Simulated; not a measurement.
InAs (zinc blende, F-43m) under volume change, DFT-HSE06 with PAW potentials, scaled uniformly.

| V (Å³/atom) | E − E(relaxed) (meV/atom) | P (GPa) | gap on the k-mesh (eV) |
|---|---|---|---|
| 25.920 | ? | ? | ? |
| 26.774 | 20.9 | 4.15 | 0.73 |
| 27.629 | 4.9 | 1.90 | 0.54 |
| 28.483 | 0.0 | -0.01 | 0.36 |
| 29.338 | ? | ? | ? |

### Question
Complete the blanks.

### Answer

- 25.920, E − E(relaxed) (meV/atom): 50.0
- 25.920, P (GPa): 6.82
- 25.920, gap on the k-mesh (eV): 0.92
- 29.338, E − E(relaxed) (meV/atom): 4.4
- 29.338, P (GPa): -1.61
- 29.338, gap on the k-mesh (eV): 0.19

### Question
What does a third-order Birch–Murnaghan fit give for V₀, B₀ and B′?

### Answer
V₀ = 28.48 Å³/atom, B₀ = 58.3 GPa, B′ = 4.6.

### Question
How does the gap respond to pressure near equilibrium?

### Answer
dE_g/d ln V ≈ -5.9 eV, so dE_g/dP = −(dE_g/d ln V)/B₀ ≈ 100 meV/GPa (for the gap sampled on this mesh).

The cell was relaxed with HSE06 under the symmetry of its start. Spin–orbit coupling is left out wherever it is not named.

Potentials: the later of the program's two PAW sets.
